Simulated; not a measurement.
Here is the system:

CdTe:
```xyz
2
Lattice="0.0000 3.2820 3.2820 3.2820 0.0000 3.2820 3.2820 3.2820 0.0000" Properties=species:S:1:pos:R:3 pbc="T T T"
Te     4.9230     4.9230     4.9230
Cd     0.0000     0.0000     0.0000
```

This is the HSE06-relaxed structure.

Problem. All from the unnamed program at the HSE06 level (PAW), unless another level is named. Predict the Bader charges.

Solution. Te -0.63, Cd +0.63 e.

Space group F-43m (zinc blende). The cell was relaxed with HSE06 under the symmetry of its start. Scalar-relativistic: spin–orbit coupling is off unless named, which matters more the heavier the elements.

Potentials: the later of the program's two PAW sets.
